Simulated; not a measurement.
The relaxed structure here is a generated cell of Fe: the first start was made by placing the elements on the sites of a structure type, and the end was not matched to a known phase here, so it may be hypothetical. Known forms of Fe include space group No. 229.

A relaxed structure of Fe. Method: r2SCAN (plane waves to 500 eV, PAW, scalar-relativistic).

```xyz
4
Lattice="3.8896 0.0000 0.0000 -1.9448 3.3685 0.0000 0.0000 0.0000 4.3018" Properties=species:S:1:pos:R:3 pbc="T T T"
Fe     0.0000     0.0000     1.0755
Fe     0.0000     0.0000     3.2264
Fe     0.0000     2.2457     1.0755
Fe     1.9448     1.1228     3.2264
```

Determine the symmetry and give the standard cell with its independent sites.

Space group P6₃/mmc (No. 194); a = 3.8896 Å, b = 3.8896 Å, c = 4.3018 Å, α = 90.00°, β = 90.00°, γ = 120.00°

```
atom  site  symmetry       x       y       z
----  ----  --------  ------  ------  ------
Fe      2b      -6m2  0.0000  0.0000  0.2500
Fe      2c      -6m2  0.3333  0.6667  0.2500
```

Give the shortest distances between elements (the closest pairs, up to four, under 3.6 Å).

Fe–Fe 2.15 Å.

```yaml
volume_per_atom: 14.09 Å³
band_gap: no gap (metallic)
Density of states at the Fermi level: about 0.80 states/eV/atom (0.05 eV Fermi–Dirac broadening, 14×14×11 k-mesh)
magnetic_moment: net 2.19 μB/atom, ferromagnetic
```

Spin state reached: ferromagnetic (net 2.19 μB/atom), from parallel starting moments; other spin orders were not run from this start. r2SCAN tends to overstate moments in metals.

The run could not lose the symmetry of its start: the end is stationary, and may be a saddle point rather than a minimum.

All atoms sit on sites fixed by symmetry, so only the cell could relax.
